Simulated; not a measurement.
FGe2:
```yaml
crystal:
  lattice:
    - [4.06178, 0.00000, 0.00000]
    - [-2.03089, 3.51761, 0.00000]
    - [0.00000, 0.00000, 41.00000]
  atoms:
    - { symbol: Ge, position: [0.66667, 0.33333, 0.45242] }
    - { symbol: Ge, position: [0.00000, 0.00000, 0.47013] }
    - { symbol: Ge, position: [0.00000, 0.00000, 0.52987] }
    - { symbol: Ge, position: [0.33333, 0.66667, 0.54758] }
    - { symbol: F, position: [0.66667, 0.33333, 0.41009] }
    - { symbol: F, position: [0.33333, 0.66667, 0.58991] }
```
The layer is periodic in x and y and isolated along z.

Relaxed with r²SCAN+D4.

### Question
Tabulate the total density of states from the unnamed program at the r²SCAN+D4 level (PAW).

### Answer
States/eV per cell of 6 atoms, means over 0.25 eV bins, energy of the bin centre from the valence-band maximum.

| E (eV) | total |
|---|---|
| -7.90 | 1.06 |
| -7.65 | 2.52 |
| -7.40 | 2.13 |
| -7.15 | 2.10 |
| -6.90 | 0.81 |
| -6.65 | 0.85 |
| -6.40 | 1.04 |
| -6.15 | 1.45 |
| -5.90 | 0.00 |
| -5.65 | 1.29 |
| -5.40 | 3.67 |
| -5.15 | 5.89 |
| -4.90 | 8.56 |
| -4.65 | 17.20 |
| -4.40 | 4.68 |
| -4.15 | 2.08 |
| -3.90 | 1.15 |
| -3.65 | 0.87 |
| -3.40 | 0.92 |
| -3.15 | 1.57 |
| -2.90 | 1.79 |
| -2.65 | 1.90 |
| -2.40 | 4.04 |
| -2.15 | 4.52 |
| -1.90 | 4.68 |
| -1.65 | 1.66 |
| -1.40 | 1.95 |
| -1.15 | 1.32 |
| -0.90 | 0.83 |
| -0.65 | 0.59 |
| -0.40 | 0.46 |
| -0.15 | 0.37 |
| 0.10 | 0.01 |
| 0.35 | 0.00 |
| 0.60 | 0.03 |
| 0.85 | 0.07 |
| 1.10 | 0.11 |
| 1.35 | 0.54 |
| 1.60 | 1.64 |
| 1.85 | 1.96 |
| 2.10 | 2.67 |
| 2.35 | 2.82 |
| 2.60 | 2.40 |
| 2.85 | 2.64 |
| 3.10 | 2.35 |
| 3.35 | 2.18 |
| 3.60 | 2.48 |
| 3.85 | 4.19 |
| 4.10 | 3.46 |
| 4.35 | 3.12 |
| 4.60 | 1.56 |
| 4.85 | 2.17 |
| 5.10 | 2.40 |
| 5.35 | 2.59 |

Space group P-3m1 (diamond (111) sheet of 2 bilayers). The layer was typed in or built on a layer type; whether it exists free-standing was not checked. The r²SCAN+D4 relaxation kept the symmetry of its start; its stability against distortions is not shown here. Spin–orbit coupling is left out wherever it is not named.

Potentials: the later of the program's two PAW sets.
